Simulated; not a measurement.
IrW (rock salt), relaxed with PBE (plane waves, PAW): a = b = c = 5.201 Å, α = β = γ = 90.00°.

* **ΔH_f (eV/atom)**: 0.83
* **B₀ by P(V) fit (GPa)**: 245

Problem. The same phase is relaxed and computed with PBEsol in the same code. What are the cell and these values now?

Solution. a = b = c = 5.147 Å, α = β = γ = 90.00°.

ΔH_f (eV/atom): 0.90
B₀ by P(V) fit (GPa): 267

Typed or built starts, not in the databases checked: IrW, rock salt. Unstable at this level: IrW, rock salt with PBEsol. All cells were relaxed under the symmetry of their starts (and spin orders); stability against distortions was not tested throughout. Named crystals with no word on spin ran without spin polarisation. Scalar-relativistic: spin–orbit coupling is off unless named, which matters more the heavier the elements.

Potentials: the earlier of the program's two PAW sets. The files were generated under PBE; for other functionals the program regenerates the frozen cores, and for LDA and PBEsol the local potential too.

The program is a plane-wave DFT code.

Formation energies count from the lowest solids of the elements computed at the same level, not from gases.
